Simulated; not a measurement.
A starting guess for TePb:

```xyz
4
Lattice="4.5690 0.0000 0.0000 0.0000 4.5690 0.0000 0.0000 0.0000 8.0452" Properties=species:S:1:pos:R:3 pbc="T T T"
Pb     0.0000     2.2845     0.0000
Pb     2.2845     0.0000     4.0226
Te     0.0000     0.0000     2.0113
Te     0.0000     0.0000     6.0339
```

Task: What pressure does PBE in a plane-wave PAW code find here?

Result: 3.2 GPa.

Task: Cell and atoms are relaxed under the start's symmetry. What changes?

Result: The volume grows by 7.7 % and the energy changes by -61 meV/atom; space group P4_2/mmc. Structure at the end of this first relaxation, on a coarse k-mesh:
```xyz
4
Lattice="4.5532 0.0000 0.0000 0.0000 4.5532 0.0000 0.0000 0.0000 8.7275" Properties=species:S:1:pos:R:3 pbc="T T T"
Pb     0.0000     2.2766     0.0000
Pb     2.2766     0.0000     4.3637
Te     0.0000     0.0000     2.1819
Te     0.0000     0.0000     6.5456
```

A made-up cell: these elements were put on the sites of a structure type; neither database checked (COD, Materials Project) lists it. It is not the phase usual at ambient conditions (space group No. 225). The PBE relaxation kept the symmetry of its start; its stability against distortions is not shown here. Spin–orbit coupling is left out wherever it is not named.

Potentials: the later of the program's two PAW sets.
